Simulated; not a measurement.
Input:

Input:
```yaml
crystal:
  lattice:
    - [2.6905511762, 1.5490302608, 0.0]
    - [-2.6905511762, 1.5490302608, 0.0]
    - [-2.1822667324, 0.0, 6.9086622909]
  atoms:
    - { symbol: F, position: [0.5041236558, 0.4958763442, 0.4044591386] }
    - { symbol: F, position: [0.4958763442, 0.5041236558, 0.5955408614] }
    - { symbol: F, position: [0.0826377208, 0.9173622792, 0.0953154628] }
    - { symbol: F, position: [0.9173622792, 0.0826377208, 0.9046845372] }
kpoints:
  mp_grid: { grid: [10, 10, 4] }
hamiltonian:
  xc: r2scan
  pseudopotentials: { kind: paw }
scf:
  occupations: { method: gaussian, width: 0.01 }
relax:
  f_tol: 0.01
  max_steps: 60
  cell: { stress_tol: 0.015 }
output: { eigenvalues: true }
```

Output (shortened):

```
Pseudopotential: F, paw, valence charge 7
Functional definition: r2SCAN
Crystal: 4 atoms, lattice volume = 57.587 Å³
Basis set: ecut = 500 eV, 1471 PW (Γ), exchange–correlation on 96×96×216 points (64 copies of the dense FFT grid, shifted against one another)
Bands: 18, of which v1, the nominal top of the filled ones, is band 14 counted from 1 (13 counted from 0)
Symmetry: 4 space group operations
Space group: C2/m (ITA 12), of the structure as read, at distance tolerance 3.9e-5 Å
k-points: 117 of 400
SCF iter   1: F=—  HF=-3227.586219 eV  |F-HF|=—  |Δ(HF+E_count)|=         —  Δρ=5.59e-3  dr2=6.78e-3  dr2_τ=2.34e-1  ethr=1.77e-3  ⟨swp⟩=6.0  Hψ=10183  notcnv=0
preconditioner: auto → none
SCF iter   2: F=—  HF=-3227.607167 eV  |F-HF|=—  |Δ(HF+E_count)|=   2.09e-2  Δρ=2.94e-3  dr2=8.84e-4  dr2_τ=4.40e-4  ethr=2.42e-5  ⟨swp⟩=3.0  Hψ=5382  notcnv=0
SCF iter   3: F=—  HF=-3227.608147 eV  |F-HF|=—  |Δ(HF+E_count)|=   9.80e-4  Δρ=9.65e-4  dr2=1.36e-4  dr2_τ=5.51e-5  ethr=3.16e-6  ⟨swp⟩=2.6  Hψ=3896  notcnv=0
SCF iter   4: F=—  HF=-3227.608304 eV  |F-HF|=—  |Δ(HF+E_count)|=   1.56e-4  Δρ=6.57e-5  dr2=1.00e-6  dr2_τ=4.38e-7  ethr=4.84e-7  ⟨swp⟩=2.0  Hψ=4213  notcnv=0
SCF iter   5: F=—  HF=-3227.608303 eV  |F-HF|=—  |Δ(HF+E_count)|=   7.29e-7  Δρ=1.67e-5  dr2=3.42e-8  dr2_τ=1.81e-8  ethr=3.58e-9  ⟨swp⟩=2.2  Hψ=3390  notcnv=0
SCF iter   6: F=-3227.608303 eV  HF=-3227.608303 eV  |F-HF|=5.88e-10  |Δ(HF+E_count)|=   7.75e-8  Δρ=4.80e-6  dr2=5.50e-9  dr2_τ=1.37e-9  ethr=1.22e-10  ⟨swp⟩=1.0  Hψ=6319  notcnv=0
SCF 1 converged in 6 iterations: F = -3227.608303 eV  dr2 = 5.50e-9
relax step   1: F+E_penalty+E_count = -3227.60830295 eV  Δ(F+E_penalty+E_count) = +0.000e0 eV  max|allowed force component| = 4.337e-3 eV/Å  Δτ_max = 0.0000 Å  P = +0.018 GPa  Ω = 57.587 Å³  (6 SCF iters, dr2 threshold 1.00e-7 eV, accepted)
Crystal: 4 atoms, lattice volume = 57.613 Å³
iter 1 solved again at ethr=4.68e-9 eV; its pass at ethr=3.10e-3 eV (dr2=1.31e-6 eV) is discarded
SCF iter   1: F=—  HF=-3227.608268 eV  |F-HF|=—  |Δ(HF+E_count)|=         —  Δρ=1.15e-4  dr2=1.32e-6  dr2_τ=8.50e-6  ethr=4.68e-9  ⟨swp⟩=2.0  Hψ=11124  notcnv=0
preconditioner: auto → none
SCF iter   2: F=—  HF=-3227.608279 eV  |F-HF|=—  |Δ(HF+E_count)|=   1.10e-5  Δρ=5.15e-5  dr2=2.18e-7  dr2_τ=6.55e-8  ethr=4.68e-9  ⟨swp⟩=2.0  Hψ=4212  notcnv=0
SCF iter   3: F=—  HF=-3227.608279 eV  |F-HF|=—  |Δ(HF+E_count)|=   1.68e-7  Δρ=9.61e-6  dr2=7.25e-9  dr2_τ=3.13e-9  ethr=7.80e-10  ⟨swp⟩=2.0  Hψ=3483  notcnv=0
SCF iter   4: F=-3227.608279 eV  HF=-3227.608279 eV  |F-HF|=4.64e-11  |Δ(HF+E_count)|=   8.80e-9  Δρ=8.43e-7  dr2=1.36e-10  dr2_τ=2.55e-11  ethr=1.11e-11  ⟨swp⟩=4.0  Hψ=7370  notcnv=0
SCF 2 converged in 4 iterations: F = -3227.608279 eV  dr2 = 1.36e-10
relax step   2: F+E_penalty+E_count = -3227.60827919 eV  Δ(F+E_penalty+E_count) = +2.376e-5 eV  max|allowed force component| = 1.577e-3 eV/Å  Δτ_max = 0.0001 Å  P = +0.009 GPa  Ω = 57.613 Å³  energy of the carried Pulay correction = -2.590e-5 eV  (4 SCF …
Crystal: 4 atoms, lattice volume = 57.692 Å³
iter 1 solved again at ethr=4.64e-8 eV; its pass at ethr=3.10e-3 eV (dr2=1.30e-5 eV) is discarded
SCF iter   1: F=—  HF=-3227.608092 eV  |F-HF|=—  |Δ(HF+E_count)|=         —  Δρ=3.76e-4  dr2=1.42e-5  dr2_τ=7.55e-5  ethr=4.64e-8  ⟨swp⟩=2.0  Hψ=11257  notcnv=0
preconditioner: auto → none
SCF iter   2: F=—  HF=-3227.608203 eV  |F-HF|=—  |Δ(HF+E_count)|=   1.11e-4  Δρ=1.65e-4  dr2=2.23e-6  dr2_τ=7.27e-7  ethr=4.64e-8  ⟨swp⟩=2.0  Hψ=4212  notcnv=0
SCF iter   3: F=—  HF=-3227.608203 eV  |F-HF|=—  |Δ(HF+E_count)|=   7.05e-7  Δρ=3.32e-5  dr2=9.05e-8  dr2_τ=3.81e-8  ethr=7.95e-9  ⟨swp⟩=2.0  Hψ=2941  notcnv=0
SCF iter   4: F=—  HF=-3227.608203 eV  |F-HF|=—  |Δ(HF+E_count)|=   1.00e-7  Δρ=3.33e-6  dr2=1.94e-9  dr2_τ=4.24e-10  ethr=3.23e-10  ⟨swp⟩=3.0  Hψ=4035  notcnv=0
SCF iter   5: F=-3227.608203 eV  HF=-3227.608203 eV  |F-HF|=5.64e-11  |Δ(HF+E_count)|=  4.35e-10  Δρ=8.84e-7  dr2=9.34e-11  dr2_τ=2.45e-11  ethr=2.09e-12  ⟨swp⟩=4.0  Hψ=7256  notcnv=0
SCF 3 converged in 5 iterations: F = -3227.608203 eV  dr2 = 9.34e-11
relax step   3: F+E_penalty+E_count = -3227.60820341 eV  Δ(F+E_penalty+E_count) = +7.578e-5 eV  max|allowed force component| = 1.117e-3 eV/Å  Δτ_max = 0.0003 Å  P = -0.003 GPa  Ω = 57.692 Å³  energy of the carried Pulay correction = -1.043e-4 eV  (5 SCF …
Crystal: 4 atoms, lattice volume = 57.692 Å³
iter 1 solved again at ethr=3.02e-7 eV; its pass at ethr=3.10e-3 eV (dr2=8.46e-5 eV) is discarded
SCF iter   1: F=—  HF=-3227.608304 eV  |F-HF|=—  |Δ(HF+E_count)|=         —  Δρ=1.55e-5  dr2=5.23e-9  dr2_τ=1.57e-8  ethr=3.02e-7  ⟨swp⟩=3.0  Hψ=14413  notcnv=0
preconditioner: auto → none
SCF iter   2: F=—  HF=-3227.608306 eV  |F-HF|=—  |Δ(HF+E_count)|=   1.46e-6  Δρ=8.03e-6  dr2=1.63e-9  dr2_τ=2.80e-8  ethr=1.87e-11  ⟨swp⟩=2.8  Hψ=3953  notcnv=0
SCF iter   3: F=—  HF=-3227.608305 eV  |F-HF|=—  |Δ(HF+E_count)|=   4.36e-8  Δρ=1.54e-6  dr2=4.03e-10  dr2_τ=1.81e-10  ethr=5.83e-12  ⟨swp⟩=2.0  Hψ=3744  notcnv=0
SCF iter   4: F=—  HF=-3227.608305 eV  |F-HF|=—  |Δ(HF+E_count)|=  2.63e-10  Δρ=4.43e-7  dr2=2.21e-11  dr2_τ=1.64e-11  ethr=1.44e-12  ⟨swp⟩=2.4  Hψ=3567  notcnv=0
SCF iter   5: F=-3227.608305 eV  HF=-3227.608305 eV  |F-HF|=0.00e0  |Δ(HF+E_count)|=  7.73e-12  Δρ=1.76e-7  dr2=3.35e-12  dr2_τ=1.19e-12  ethr=1.00e-12  ⟨swp⟩=4.0  Hψ=7488  notcnv=0
SCF 4 converged in 5 iterations: F = -3227.608305 eV  dr2 = 3.35e-12
relax step   4: F+E_penalty+E_count = -3227.60830548 eV  Δ(F+E_penalty+E_count) = -1.021e-4 eV  max|allowed force component| = 1.103e-3 eV/Å  Δτ_max = 0.0000 Å  P = -0.005 GPa  Ω = 57.692 Å³  stress off target by 8.57e-3 GPa  SCF on the basis re-selected at …
basis re-selected at this cell: Δ(F+E_penalty+E_count) = -1.021e-4 eV, ΔP = -0.001 GPa vs the last step
the relaxation is at rest under the 4 symmetry operations that the run kept from its start: a minimum is not shown …
SCF converged after 5 iterations
Stability not checked: this state was not tested for a lower state beside it, because too few of the mixer's solves of this state at the end of the SCF gave a …
Free energy (F): -3227.608305 eV
Harris-Foulkes:  -3227.608305 eV  (|F-HF|=0.00e0)
Internal energy: -3227.608305 eV  (E = F + TS)
E sigma→0 (E₀):  -3227.608305 eV
Fermi energy:    -1.642425 eV
--- Per-component energies (eV) ---
  E_band       = -340.631164
  E_kinetic    = 813.371013
  E_local      = -2730.321799  (includes V_loc(G=0)·N_el)
  E_nonlocal   = 291.803067
  E_hartree    = 987.350976
  E_xc         = -309.363394
  E_vxc        = -455.364111  (∫ρ·V_xc dr)
  E_paw        = -806.324067  (= ΣΔE_a)
  E_vpaw       = -269.508572  (= ΣTr[D̂ρ^β])
  E_aug_tail   = 0.003924  (compensation charges beyond the density's cutoff)
  E_vtau       = 34.683416  (kinetic-family band-sum trace: ∫τ·v_τ [+ j·A + Jᵃ·Aᵃ] dr)
  E_ewald      = -1474.002459
  E_core_change = -0.125566  (= ΣΔE_core)
  E_smearing   =  0.000000  (= −TS)
  E_closure    = 0.000000  (closes the sum)
  Σ components = -3227.608305   (vs F -3227.608305, Δ=0.00e0)
  [band-id]    e_kinetic+e_local+e_nonlocal+2·e_hartree+e_vxc+e_vpaw+e_augmentation_tail+e_vtau = -340.631111   (vs E_band -340.631164, Δ=5.28e-5)
--- Forces (eV/Å), atoms counted from 1 ---
  atom   1  F      0.00002965     0.00000000     0.00058842
  atom   2  F     -0.00002965     0.00000000    -0.00058842
  atom   3  F     -0.00033326     0.00000000    -0.00110303
  atom   4  F      0.00033326     0.00000000     0.00110303
  max |Σ_I F_I| component: 0.00e0 eV/Å
--- Stress (GPa, compression-positive) ---
       -0.005292       0.000000       0.000205
        0.000000      -0.000384       0.000000
        0.000195       0.000000      -0.008558
  P = ⅓ Tr σ = -0.0047 GPa (-0.047 kbar)
--- Band table (eV; the first three rows and the last of 117) ---
  k-point 0: bands = ["-29.8800", "-29.7379", "-23.3219", "-22.9286", "-10.2475", "-9.3003", "-7.0214", "-7.0113", "-6.9415", "-6.9262", "-3.8371", "-3.6806", "-3.6526", "-3.5429", "0.2040", "1.4259", "6.9152", "9.2177"]
  k-point 1: bands = ["-29.8647", "-29.7544", "-23.2658", "-22.9863", "-10.1190", "-9.4514", "-7.0061", "-7.0032", "-6.9378", "-6.9348", "-3.8240", "-3.7066", "-3.6377", "-3.5572", "0.3770", "1.2357", "7.1623", "8.6130"]
  k-point 2: bands = ["-29.8424", "-29.7780", "-23.1479", "-23.1060", "-9.8186", "-9.7740", "-6.9923", "-6.9894", "-6.9463", "-6.9367", "-3.7961", "-3.7470", "-3.6126", "-3.5818", "0.7765", "0.8197", "7.7827", "7.8035"]
  k-point 116: bands = ["-29.6989", "-29.6328", "-23.0887", "-23.0502", "-9.8140", "-9.7819", "-7.9754", "-7.9313", "-7.2465", "-7.2035", "-4.1149", "-4.0455", "-3.6725", "-3.6376", "0.9104", "0.9456", "11.6554", "11.9112"]
--- Relaxed structure (3 steps of the walk, 3 accepted, 1 SCFs on fresh bases) ---
  F+E_penalty+E_count = -3227.60830548 eV   max|allowed force component| = 1.103e-3 eV/Å   (the final SCF, on the basis selected at the relaxed cell)
  cell:  # Å, volume = 57.6917 Å³
    - [2.6906032585628603, 1.5510927044171015, 0.000179568774418274]
    - [-2.6906032585628603, 1.5510927044171015, -0.0001795687744182735]
    - [-2.1818478879555605, 1.0236237510436817e-18, 6.911735618595845]
  atoms:
    - { symbol: F, position: [0.5041109697443086, 0.4958890302556913, 0.4044861901217319] }
    - { symbol: F, position: [0.4958890302556913, 0.5041109697443086, 0.5955138098782677] }
    - { symbol: F, position: [0.0825759307824765, 0.9174240692175234, 0.09529242922426631] }
    - { symbol: F, position: [0.9174240692175233, 0.0825759307824766, 0.9047075707757335] }
```

Cost: roughly 40 core-seconds on shared cores.

The workflow started from a Materials Project entry (that database holds measured and hypothetical structures alike); the Crystallography Open Database files this formula in space group No. 12, but the cells were not matched. It is not the usual solid phase (space group No. 15). The r²SCAN relaxation kept the symmetry of its start; whether a distortion lowers the energy is not shown. The substance is a gas or liquid at ambient conditions. A crystal of weakly bound molecules computed without a dispersion correction: the cell and the soft elastic constants depend strongly on that.

Potentials: the later of the program's two PAW sets.

The program is a plane-wave DFT code.
